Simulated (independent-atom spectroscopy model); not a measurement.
**Angle-resolved photoemission from 7.9 nm Sc on Si**

Calculated: angle-resolved photoelectron peak ratio of a uniform film on a substrate, with effective attenuation lengths from TPP-2M inelastic mean free paths (nominal band gaps) corrected for elastic scattering by the single-scattering albedo, Dirac-Hartree-Slater cross sections, magic-angle geometry in the dipole approximation. Angles are from the surface normal. Film Sc (2.8 g/cm³) on Si (2.33 g/cm³), photon energy 1486.7 eV, peaks Sc 2p3/2 (film) and Si 2s (substrate).

Attenuation lengths: 2.43 nm for the film peak in the film, 2.91 nm for the substrate peak in the film and 2.75 nm in the substrate.

The ratio is R = R∞·[1 − exp(−d/(L_f cos θ))]/exp(−d/(L_s cos θ)), with L_f and L_s the first two lengths and R∞ = 2.869 the ratio of the bulk signals, which holds the third.

```tsv
emission angle (°)	film/substrate ratio
0	41.7
10	43.5
20	50.0
30	64.4
40	97.9
45	132
50	195
```
